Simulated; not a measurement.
In plane-wave PAW PBE, HfO₂ in the fluorite structure (Fm-3m) relaxes to a = 5.098 Å. Hf has 8 nearest neighbours from 2.21 Å (cubic); O has 4 nearest neighbours from 2.21 Å (tetrahedral). Its formation energy from the elements is -3.35 eV/atom, with no fitted shifts.

The Kohn–Sham gap is 3.75 eV (direct). The valence maximum lies at X and the conduction minimum at X (3 equivalent valleys). HSE06 on the same cell gives 5.34 eV. Gap from PBE with spin–orbit coupling: 3.75 eV. Electrons at the band edge weigh 0.74, 0.74, 1.2 mₑ (principal values). The hole mass is 0.29, 3.1, 3.1 mₑ (principal values).

An equation-of-state fit gives a bulk modulus of 246 GPa. The relaxed-ion elastic constants in GPa are C11 = 546, C12 = 95.8, C44 = 64.7. The elastic constants imply a Debye temperature near 482 K. Perturbation theory gives ε∞ = 5.30. Letting the ions move raises it to ε0 = 41.3. Born charges are Hf +5.54, O -2.77 e. The phonon dispersion is unstable, down to 182i cm⁻¹. Without the LO–TO term the highest mode at Γ lies at 563 cm⁻¹. Bader charges are Hf +2.69, O -1.34 e.

This is a known high-temperature phase of the composition, computed here at zero pressure and temperature. The PBE relaxation kept the symmetry of its start. No spin polarisation was allowed. The references are the lowest solids computed at this level, not always the standard phases (solids in place of the gases). Spin–orbit coupling is left out wherever it is not named.

Potentials: the later of the program's two PAW sets.
